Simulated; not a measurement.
## Calculated with an electronic-structure code: Ba3Cr2O8, relaxation

The input file (plane waves):

```yaml
crystal:
  lattice:
    - [6.071793, -0.34385, -0.373456]
    - [-0.186816, 6.053021, -0.12338]
    - [0.536004, 1.169059, 5.596244]
  atoms:
    - { symbol: Ba, position: [0.220067, 0.990243, 0.895063] }
    - { symbol: Ba, position: [0.881756, 0.013458, 0.400522] }
    - { symbol: Ba, position: [0.888813, 0.466945, 0.91287] }
    - { symbol: Cr, position: [0.619707, 0.546892, 0.456061] }
    - { symbol: Cr, position: [0.710848, 0.926169, 0.922268] }
    - { symbol: O, position: [0.252426, 0.364542, 0.140357] }
    - { symbol: O, position: [0.45638, 0.109895, 0.475888] }
    - { symbol: O, position: [0.479167, 0.826272, 0.583174] }
    - { symbol: O, position: [0.011871, 0.542198, 0.457862] }
    - { symbol: O, position: [0.498681, 0.629823, 0.840015] }
    - { symbol: O, position: [0.467879, 0.674509, 0.12729] }
    - { symbol: O, position: [0.637063, 0.217611, 0.667257] }
    - { symbol: O, position: [0.23631, 0.38568, 0.438798] }
  symmetry: { detect: false, time_reversal: true }
kpoints:
  mp_grid: { grid: [3, 3, 3], shift: [0.0, 0.5, 0.0] }
magnetization:
  spin_polarized: true
scf:
  occupations: { method: fermi_dirac }
  lower_state_search: "off"
hamiltonian:
  pseudopotentials: { kind: paw }
  xc: pbe
basis:
  ecutwfc: 420
  fft_grid_basis: typed
relax:
  max_steps: 40
  cell: { p_target: 0.0 }
output:
  forces: true
  stress: true
  eigenvalues: true
  populations: true
  elf: true
  write_potential: true
  volumetric_format: npy
  dos:
    e_range: [-12, 8]
    de: 0.05
    projected: { site_lists: { Ba: [Ba], Cr: [Cr], O: [O] } }
  bader: false
checkpoint:
  read: saved_state
```

The command:

```bash
dft run input.yaml --threads 2 --pin off --max-ram 4096MiB --backend cpu --events-out ev --progress --plain --runs-dir out
```

Origin of the cell: a disordered cell, so it need not be a known compound.

The smearing width isn't typed, so it takes its default of 0.1 eV.

The saved state is a converged single point of the same cell.

What it printed, in part:

```
band count auto-derived: 70 (N_el = 106.0; filled up to band 53; 66 by the electrons, moments and atoms)
Pseudopotentials: kind: paw
Pseudopotential: Ba, paw, valence charge 10, recommended cutoff 420 eV (normal), Ba.paw
Pseudopotential: Cr, paw, valence charge 14, recommended cutoff 420 eV (normal), Cr.paw
Pseudopotential: O, paw, valence charge 6, recommended cutoff 420 eV (normal), O.paw
Functional definition: PBE
  exchange = pbe_x(kappa = kappa, mu = beta*pi^2/3)
  correlation = pbe_c(beta = beta)
Crystal: 13 atoms, lattice volume = 207.509 Å³
Basis set: ecut = 420 eV, 4039 PW (Γ), exchange–correlation on 90×90×80 points (8 copies of the dense FFT grid, shifted against one another)
Bands: 70, of which v1, the nominal top of the filled ones, is band 53 counted from 1 (52 counted from 0)
[… 9 lines left out …]
Initial density: read from a saved state, or passed on in memory by an earlier SCF of this step, an earlier step, the calling program or the single point that the run made first
Functional: x = pbe(κ = 0.804, μ = 0.219515), c = pbe(β = 0.066725)
SCF iter   1: F=—  HF=-29126.357278 eV  Δρ=9.24e-3  dr2=4.01e-2  dr2_m=2.45e-2  M=-0.009 μB ∫|m|=8.764 μB
SCF iter   2: F=—  HF=-29126.724644 eV  Δρ=6.51e-3  dr2=1.96e-2  dr2_m=1.21e-2  M=-0.002 μB ∫|m|=8.748 μB
SCF iter   3: F=—  HF=-29127.180476 eV  Δρ=5.11e-3  dr2=8.53e-2  dr2_m=8.74e-3  M=-0.048 μB ∫|m|=8.796 μB  recentre
SCF iter   4: F=—  HF=-29127.206082 eV  Δρ=1.83e-3  dr2=5.18e-3  dr2_m=1.10e-3  M=-0.005 μB ∫|m|=8.748 μB
[… 8 lines left out …]
SCF iter  13: F=—  HF=-29127.260353 eV  Δρ=6.40e-6  dr2=2.72e-7  dr2_m=1.51e-8  M=-0.014 μB ∫|m|=8.756 μB
SCF iter  14: F=—  HF=-29127.260353 eV  Δρ=9.91e-6  dr2=5.41e-7  dr2_m=4.24e-8  M=-0.014 μB ∫|m|=8.755 μB
SCF iter  15: F=—  HF=-29127.260353 eV  Δρ=5.17e-6  dr2=1.44e-7  dr2_m=1.01e-8  M=-0.014 μB ∫|m|=8.755 μB
SCF iter  16: F=-29127.260353 eV  HF=-29127.260353 eV  Δρ=2.10e-6  dr2=2.52e-8  dr2_m=1.25e-9  M=-0.014 μB ∫|m|=8.756 μB
relax step   1: F+E_penalty+E_count = -29127.260353 eV  Δ(F+E_penalty+E_count) = +0.000e0 eV  max|allowed force component| = 3.329e0 eV/Å  Δτ_max = 0.0000 Å  P = +3.349 GPa  Ω = 207.509 Å³  ( […]
relax step   2: F+E_penalty+E_count = -29130.008705 eV  Δ(F+E_penalty+E_count) = -2.748e0 eV  max|allowed force component| = 2.997e0 eV/Å  Δτ_max = 0.1982 Å  P = +1.276 GPa  Ω = 211.542 Å³  e […]
relax step   3: F+E_penalty+E_count = -29132.707138 eV  Δ(F+E_penalty+E_count) = -2.698e0 eV  max|allowed force component| = 2.712e0 eV/Å  Δτ_max = 0.1949 Å  P = +0.485 GPa  Ω = 211.218 Å³  e […]
relax step   4: F+E_penalty+E_count = -29135.124098 eV  Δ(F+E_penalty+E_count) = -2.417e0 eV  max|allowed force component| = 2.981e0 eV/Å  Δτ_max = 0.1927 Å  P = +0.665 GPa  Ω = 210.783 Å³  e […]
relax step   5: F+E_penalty+E_count = -29136.776790 eV  Δ(F+E_penalty+E_count) = -1.653e0 eV  max|allowed force component| = 3.037e0 eV/Å  Δτ_max = 0.2000 Å  P = +1.488 GPa  Ω = 212.279 Å³  e […]
relax step   6: F+E_penalty+E_count = -29138.224167 eV  Δ(F+E_penalty+E_count) = -1.447e0 eV  max|allowed force component| = 1.920e0 eV/Å  Δτ_max = 0.1903 Å  P = +2.061 GPa  Ω = 214.070 Å³  e […]
relax step   7: F+E_penalty+E_count = -29139.767135 eV  Δ(F+E_penalty+E_count) = -1.543e0 eV  max|allowed force component| = 3.071e0 eV/Å  Δτ_max = 0.1952 Å  P = +2.605 GPa  Ω = 217.393 Å³  e […]
[… 27 lines left out …]
relax step  35: F+E_penalty+E_count = -29149.553844 eV  Δ(F+E_penalty+E_count) = -2.846e-1 eV  max|allowed force component| = 1.404e0 eV/Å  Δτ_max = 0.1934 Å  P = -1.224 GPa  Ω = 236.814 Å³ […]
relax step  36: F+E_penalty+E_count = -29149.738347 eV  Δ(F+E_penalty+E_count) = -1.845e-1 eV  max|allowed force component| = 6.124e-1 eV/Å  Δτ_max = 0.1948 Å  P = -0.421 GPa  Ω = 232.466 Å³ […]
relax step  37: F+E_penalty+E_count = -29149.848468 eV  Δ(F+E_penalty+E_count) = -1.101e-1 eV  max|allowed force component| = 5.455e-1 eV/Å  Δτ_max = 0.0721 Å  P = +0.042 GPa  Ω = 230.950 Å³ […]
relax step  38: F+E_penalty+E_count = -29150.023513 eV  Δ(F+E_penalty+E_count) = -1.750e-1 eV  max|allowed force component| = 4.016e-1 eV/Å  Δτ_max = 0.1955 Å  P = -0.489 GPa  Ω = 230.994 Å³ […]
relax step  39: F+E_penalty+E_count = -29150.117659 eV  Δ(F+E_penalty+E_count) = -9.415e-2 eV  max|allowed force component| = 2.995e-1 eV/Å  Δτ_max = 0.1419 Å  P = -0.144 GPa  Ω = 228.740 Å³ […]
relax step  40: F+E_penalty+E_count = -29150.109085 eV  Δ(F+E_penalty+E_count) = +8.574e-3 eV  max|allowed force component| = 3.768e-1 eV/Å  Δτ_max = 0.1659 Å  P = +0.542 GPa  Ω = 225.316 Å³ […]
Error: variable-cell relaxation did not converge after 40 steps: max|allowed force component| = 2.99e-1 eV/Å (threshold 1.0e-2), largest principal stress residual = 6.66e-1 GPa on the free part of the cell (threshold 5.0e-2). […]
SCF 40 converged in 20 iterations: F = -29150.109085 eV  dr2 = 1.05e-10
Step failed. What follows is not a result of the run: it is the report of the last solve that finished, which converged after 20 SCF iterations.
Magnetization: -0.0137 μB (52.9931 up, 53.0069 down)
Absolute magnetization: 3.8382 μB (∫|ρ↑−ρ↓|, with the PAW one-centre terms)
Spin contamination: 1.8007 ħ² per cell (⟨S²⟩ above its minimum at these occupations)
Per-site moments (μB) at R_I (Å): [(-0.000174, 1.034932), (0.001430, 1.057306), (0.002476, 0.987786), (-1.249869, 0.696515), (1.251442, 0.717925), (-0.024690, 0.610218), (0.010609, 0.877040), […]
Free energy (F): -29150.109085 eV
Harris-Foulkes:  -29150.109085 eV  (|F-HF|=3.64e-12)
[… 29 lines left out …]
  atom  10  O      0.039036    -0.076411     0.134928
  atom  11  O     -0.045000     0.122623     0.092236
  atom  12  O     -0.103946    -0.108572     0.144241
  atom  13  O     -0.284310     0.024880     0.037884
  max |Σ_I F_I| component: 6.10e-6 eV/Å
--- Stress (GPa, compression-positive) ---
        0.603215       0.104918      -0.405596
        0.104917      -0.197903      -0.216341
       -0.405596      -0.216341      -0.102901
  P = ⅓ Tr σ = 0.1008 GPa (1.008 kbar)
End of that report.
```

No converged result was reached.


The run took 16 min on 2 threads of Intel(R) Xeon(R) 6975P-C (Granite Rapids) (shared host), peak memory 0.8 GiB, from a saved density.
